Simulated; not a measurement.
KNbO₃ (cubic perovskite)

```
KNbO3
1.0
    4.02662     0.00000     0.00000
    0.00000     4.02662     0.00000
    0.00000     0.00000     4.02662
K Nb O
1 1 3
Direct
  0.00000   0.00000   0.00000
  0.50000   0.50000   0.50000
  0.00000   0.50000   0.50000
  0.50000   0.50000   0.00000
  0.50000   0.00000   0.50000
```

Grid over V/V₀ and (c/a)/(c/a)₀, subscript 0 meaning the relaxed cell; the conventional c axis lies along z; no internal relaxation.

These are PBE (plane waves to 420 eV, PAW, scalar-relativistic) values and carry that method's errors. k mesh 8×8×8 (Γ-centred), Fermi-Dirac smearing 0.05 eV. Energies are smeared free energies. KNbO3 is run without spin polarisation. KNbO3 was relaxed with its symmetry unable to fall. The PAW data are the program's earlier set. This is a high-temperature form of KNbO3. The zero of ΔE is the relaxed starting cell.

```
ΔE (eV/atom)          V/V₀ = 0.960  V/V₀ = 0.973  V/V₀ = 0.987  V/V₀ = 1.000  V/V₀ = 1.013  V/V₀ = 1.027  V/V₀ = 1.040
--------------------  ------------  ------------  ------------  ------------  ------------  ------------  ------------
(c/a)/(c/a)₀ = 0.960        0.0287        0.0210        0.0164        0.0145        0.0151        0.0182        0.0234
(c/a)/(c/a)₀ = 0.973        0.0194             ?        0.0078        0.0062             ?        0.0106        0.0162
(c/a)/(c/a)₀ = 0.987        0.0141             ?        0.0029        0.0015        0.0027        0.0062             ?
(c/a)/(c/a)₀ = 1.000        0.0124        0.0054             ?        0.0000             ?        0.0049        0.0106
(c/a)/(c/a)₀ = 1.013        0.0140        0.0069        0.0028             ?        0.0026        0.0062             ?
(c/a)/(c/a)₀ = 1.027        0.0187        0.0115             ?        0.0056        0.0066        0.0100        0.0156
(c/a)/(c/a)₀ = 1.040        0.0264        0.0188        0.0142        0.0124        0.0131        0.0162        0.0215
```

Problem. What belongs in the gaps?

Solution. 
- (c/a)/(c/a)₀ = 0.973, V/V₀ = 0.973: 0.0121
- (c/a)/(c/a)₀ = 0.973, V/V₀ = 1.013: 0.0072
- (c/a)/(c/a)₀ = 0.987, V/V₀ = 0.973: 0.0070
- (c/a)/(c/a)₀ = 0.987, V/V₀ = 1.040: 0.0120
- (c/a)/(c/a)₀ = 1.000, V/V₀ = 0.987: 0.0013
- (c/a)/(c/a)₀ = 1.000, V/V₀ = 1.013: 0.0012
- (c/a)/(c/a)₀ = 1.013, V/V₀ = 1.000: 0.0014
- (c/a)/(c/a)₀ = 1.013, V/V₀ = 1.040: 0.0119
- (c/a)/(c/a)₀ = 1.027, V/V₀ = 0.987: 0.0072

(A scan under strain: stresses follow from slopes of the energy per volume, elastic moduli from its curvatures.)
